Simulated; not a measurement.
Here is the system:

hypothetical BeTe (rock salt)

```cif
data_BeTe
_chemical_formula_sum 'Te1 Be1'
_space_group_name_H-M_alt 'P 1'
_space_group_IT_number 1
_cell_length_a 3.79723
_cell_length_b 3.79723
_cell_length_c 3.79723
_cell_angle_alpha 60.000
_cell_angle_beta 60.000
_cell_angle_gamma 60.000
loop_
_space_group_symop_operation_xyz
  'x, y, z'
loop_
_atom_site_label
_atom_site_type_symbol
_atom_site_fract_x
_atom_site_fract_y
_atom_site_fract_z
_atom_site_occupancy
Te1 Te 0.00000 0.00000 0.00000 1
Be1 Be 0.50000 0.50000 0.50000 1
```

E(V) scan at fixed shape, V₀ the volume above. Symmetry pins the atoms to their sites.

These are r2SCAN (plane waves to 500 eV, PAW, scalar-relativistic) values and carry that method's errors. k mesh 16×16×16 (Γ-centred), Fermi-Dirac smearing 0.05 eV. E stands for the smeared free energy. Stress and pressure are positive under compression. BeTe was placed on the rocksalt prototype; in this space group it isn't among the measured cells at hand, so it is a hypothetical phase, unless it forms under other conditions; the measured ambient cells at hand have space group No. 216. BeTe was relaxed with its symmetry unable to fall. Spin-orbit coupling is left out, though Te is heavy. The zero of ΔE is the relaxed starting cell.

The scan covers V/V₀ from 0.840 to 1.160 in 13 points.

Question: What is ΔE at V/V₀ = 0.840?

Answer: 141 meV/atom.

Question: What pressure does the cell carry at V/V₀ = 0.840?

Answer: 16.8 GPa.

Question: What is ΔE at V/V₀ = 1.160?

Answer: 81 meV/atom.

(A scan under strain: stresses follow from slopes of the energy per volume, elastic moduli from its curvatures.)
